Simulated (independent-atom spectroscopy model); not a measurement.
**Data sheet for Ta₂H from an independent-atom model**

Density 15.519 g/cm³ (from a DFT-relaxed cell); formula mass 363 g/mol; mass fractions Ta 99.7 %, H 0.3 %.

**Core-loss edges.** Calculated core-loss signals from Born partial cross sections, each subshell integrated from its own tabulated edge; fine structure, white lines and giant resonances are missing. Listed are K, p, d and f edges from 35 to 3200 eV; where a pair is split by more than 0.35 of the window only the lower edge is given, and overlap of windows is ignored.

Conditions: 300 keV beam, collection semi-angle 20 mrad, window 100 eV.

```
edge (eV)  assignment  relative intensity  cross section (b)
      226     Ta N4,5               100.0               5450
      401       Ta N3                23.5               1280
     1735       Ta M5                 7.0                381
     2194       Ta M3                 1.4               78.7
```

**Photoelectron survey.** Peak areas are calculated for a homogeneous solid (computed cross sections, dipole angular factors, TPP-2M paths, tabulated binding energies of the elements, no chemical shifts). The TPP-2M gap parameter is set to 0, which shortens the paths if the solid is an insulator. At this photon energy non-dipole terms are ignored and TPP-2M is extrapolated. Listed are full shells bound by more than 14 eV, with kinetic energy above 150 eV and area above 1 % of the strongest (a doublet is listed only if both partners pass the cuts on binding and kinetic energy, and then whole if its stronger partner passes 1 %); Auger lines and the 2s levels of N, O and F are left out, and shallow levels are bands in real solids.

Conditions: photon energy 5414.7 eV, 45° between source and analyser.

```tsv
binding energy (eV)	assignment	relative intensity
21.6	Ta 4f7/2	2.8
23.5	Ta 4f5/2	2.2
32.7	Ta 5p3/2	3.8
42.2	Ta 5p1/2	2.2
69.7	Ta 5s	2.2
226.4	Ta 4d5/2	23.2
237.9	Ta 4d3/2	16.9
400.9	Ta 4p3/2	25.5
463.4	Ta 4p1/2	14.0
563.4	Ta 4s	11.2
1735.0	Ta 3d5/2	100.0
1793.0	Ta 3d3/2	71.9
2194.0	Ta 3p3/2	80.4
2469.0	Ta 3p1/2	39.6
2708.0	Ta 3s	25.4
```

**Electron-excited X-ray lines.** Simulated for a thin foil from relativistic binary-encounter-Bethe cross sections with tabulated yields, Coster-Kronig feeding and branching; no absorption or detector response. Only a fixed set of main lines is modelled (Kα, Kβ; from Sc Lℓ, Lη, Lα, Lβ1-4,6,15, Lγ1-3; from Gd Mα and Mβ, which are rough), and Siegbahn partners within 80 eV are merged at their weighted mean. Lines under 0.5 % are left out.

Conditions: 80 keV beam, spectrum up to 20 keV.

```csv
energy (keV),assignment,relative intensity
1.709,"Ta Mα1,2",100.0
1.766,Ta Mβ,31.3
7.173,Ta Lℓ,2.1
8.140,"Ta Lα1,2",45.3
9.213,Ta Lβ4,3.5
9.343,Ta Lβ1,18.6
9.488,Ta Lβ3,4.4
9.651,"Ta Lβ2,15",7.9
10.895,Ta Lγ1,3.4
11.251,"Ta Lγ2,3",2.0
```

**X-ray optical constants.** Calculated from Henke scattering factors for independent atoms, n = 1 − δ + iβ; rough below about 100 eV and near edges. The attenuation length counts photoabsorption alone, and no critical angle is given where β exceeds 0.3 δ.

```
hν (eV)          δ          β  attenuation length (μm)  critical angle (°)
    109  2.679e-02  2.852e-02                   0.0317                   –
    274  9.010e-03  1.104e-02                   0.0326                   –
  676.8  3.209e-03  1.712e-03                   0.0851                   –
 1486.7  6.760e-04  1.711e-04                    0.388                2.11
 2984.3  2.612e-04  9.702e-05                    0.341                   –
   6650  5.562e-05  5.921e-06                     2.51               0.604
 6930.3  5.106e-05  5.113e-06                     2.78               0.579
12398.4  1.602e-05  2.566e-06                     3.10               0.324
  17600  8.362e-06  7.436e-07                     7.54               0.234
```

The total electron density is 3.79 per Å³.
